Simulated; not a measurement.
Values for one crystal, relaxed and computed with DFT-PBE with PAW potentials; other levels are named.

* **Volume per atom**: 21.89 Å³
* **Electronic character**: metallic (no gap)
* **Density of states at the Fermi level**: 0.83 states/eV per atom (mean over ±0.08 eV)
* **Formation energy from the elements (no fitted shifts)**: 0.11 eV/atom

### Question
Pick the material that matches.
A) Te2W, P4_2/mnm (W on 2a, Te on 4f)
B) TiSi2, Cmcm (Ti on 4c, Si on 4c, Si on 4c)
C) TaAs, P-6m2 (Ta on 1a, As on 1f)
D) TaTe, Cmcm (Te on 4c, Ta on 4c)

### Answer
D, TaTe, Cmcm (Te on 4c, Ta on 4c)

The start of the workflow was typed in or built on a structure type; neither database checked (COD, Materials Project) lists it. Its standing as an ambient phase is unchecked. The cell was relaxed with PBE under the symmetry of its start; its stability against distortions is not shown here. No spin polarisation was allowed. The references are the lowest solids computed at this level, not always the standard phases. Scalar-relativistic: spin–orbit coupling is off unless named, which matters more the heavier the elements.

Potentials: the later of the program's two PAW sets.
